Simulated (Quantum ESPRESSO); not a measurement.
## Rb2NaAlF6 (Fm-3m) under strain

```xyz
10
Lattice="0.0000 4.2246 4.2246 4.2246 0.0000 4.2246 4.2246 4.2246 0.0000" Properties=species:S:1:pos:R:3 pbc="T T T"
Rb     6.3370     6.3370     6.3370
Rb     2.1123     2.1123     2.1123
Na     4.2246     4.2246     4.2246
Al     0.0000     0.0000     0.0000
F      1.8495     4.2246     4.2246
F      6.5997     4.2246     4.2246
F      4.2246     1.8495     4.2246
F      4.2246     6.5997     4.2246
F      4.2246     4.2246     1.8495
F      4.2246     4.2246     6.5997
```
The cell was made here from a computed Materials Project entry: atoms relaxed in the unchanged cell (PBE without dispersion, pw.x of a modified build of Quantum ESPRESSO, symmetry kept). The parent is Rb2NaAlF6 in Fm-3m; whether this form has been observed was not checked. Stability against distortions was not tested.

The last row's change in full: strained by +2 % along the cube axis and by -1 % across it, atoms relaxed (PBE, pw.x of Quantum ESPRESSO); the other rows go along the same path.

Method: field gradients by a PBE PAW density (pw.x of Quantum ESPRESSO, JTH datasets) with the all-electron reconstruction of Petrilli and co-workers, 30 Ha, k-mesh 5×5×5 through Γ. Values are those of the named site's first atom. Cores are frozen. Against all-electron runs on small test molecules, this scheme's |Vzz| missed by −7 % on Al, −6 to +4 % (−29 % in KF) on F. Rb, Na had no test against all-electron runs. The structure is static (0 K, no zero-point motion).

Unchanged cell: Vzz Rb (a.u.) = 0.000, Vzz Na (a.u.) = 0.000, Vzz Al (a.u.) = 0.000, Vzz F2 (a.u.) = 0.725.

Question: How do these values move along the path (axial strain (%): -2, +2)?

Answer: 
```
axial strain (%)  Vzz Rb (a.u.)  Vzz Na (a.u.)  Vzz Al (a.u.)  Vzz F2 (a.u.)
----------------  -------------  -------------  -------------  -------------
-2                        0.013         -0.061         -0.025          0.718
0                         0.000          0.000          0.000          0.725
+2                       -0.008          0.057          0.021          0.725
```

As single numbers, gradients under 0.02 a.u. lie near what cutoff and mesh leave (some 0.003 a.u. in our sweeps); these rows share cutoff and mesh counts, so their differences are steadier.
